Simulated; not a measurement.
Q: Free-standing sheets of SrTe, P-3m1 layer and BaO, P-3m1 layer are relaxed with plane-wave PAW PBE. Aligned at the vacuum level, what band offsets and what type of junction result?

A: SrTe: VBM -5.20, CBM -2.21 eV; BaO: VBM -2.62, CBM -1.09 eV. Valence offset 2.58 eV (BaO higher), conduction offset 1.12 eV (SrTe lower): type II (staggered).

Mismatch of the primitive lattice constants: 5.562 against 4.423 Å, 25.7 %.

Natural alignment of Kohn–Sham levels: no interface dipole, strain or quasiparticle shift.

All cells were relaxed under the symmetry of their starts (and spin orders); stability against distortions was not tested throughout. Scalar-relativistic: spin–orbit coupling is off unless named, which matters more the heavier the elements. Constructed layers (a layer type filled with these elements): SrTe, P-3m1 layer; BaO, P-3m1 layer.

Potentials: the later of the program's two PAW sets.

Edges and masses are those of Kohn–Sham bands, whose gap is no quasiparticle gap.
